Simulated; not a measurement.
# ZnSnN2: computed property card

ZnSnN$_{2}$:
```
ZnSnN2
1.0
    1.58243     0.91362     5.13607
   -1.58243     0.91362     5.13607
    0.00000    -1.82723     5.13607
Zn Sn N
1 1 2
Direct
  0.00000   0.00000   0.00000
  0.50000   0.50000   0.50000
  0.75274   0.75274   0.75274
  0.24726   0.24726   0.24726
```

Space group R-3m (No. 166); conventional cell a = b = 3.1649 Å, c = 15.4082 Å, α = β = 90.00°, γ = 120.00°.

Method: DFT-PBEsol with PAW potentials. Structure relaxed to zero pressure with the same functional. Other levels are named where they apply.

Cell and energy:

- Volume per atom = 11.14 Å³
- Density = 7.91 g/cm³
- Formation energy from the elements (no fitted shifts) = 0.19 eV/atom

Electronic structure:

- Band gap = 0.68 eV (indirect)
- Valence-band maximum = off the standard path, at k = (0.026, 0.211, -0.185) in fractions of the reciprocal vectors
- Conduction-band minimum = at F (3 equivalent valleys)
- Smallest direct gap on the standard path = 0.74 eV
- Electron effective mass = 0.23, 0.25, 0.62 mₑ (principal values)
- Electron effective mass with spin–orbit coupling = 0.23, 0.25, 0.62 mₑ (principal values)
- HSE06 gap on the PBEsol cell = 1.91 eV
- Gap with spin–orbit coupling = 0.68 eV

Mechanics:

- Bulk modulus (Birch–Murnaghan fit) = 182 GPa
- Pressure derivative B′ = 4.8
- Elastic constants (relaxed ions, GPa) = C11 = 369, C12 = 122, C13 = 84.9, C14 = -56.0, C33 = 334, C44 = 14.0
- Mechanical stability = unstable (C has a negative eigenvalue)

Dielectric response:

Electronic dielectric constant ε∞ (DFPT): 9.43 (xx = yy), 9.01 (zz)
Born charges (a third of the trace): Zn +2.80, Sn +4.09, N -3.45 e

Phonons:

- Highest zone-centre frequency (without LO–TO term): 548 cm⁻¹
- Zone-centre stability: no imaginary mode at Γ

The start of the workflow was typed in or built on a structure type; neither database checked (COD, Materials Project) lists it. Its standing as an ambient phase is unchecked. Symmetry was held in the PBEsol relaxation. Its formation energy is positive at this level, so the cell may be metastable or incomplete. The references are the lowest solids computed at this level, not always the standard phases (solids in place of the gases). Spin–orbit coupling is left out wherever it is not named.

Potentials: the later of the program's two PAW sets.
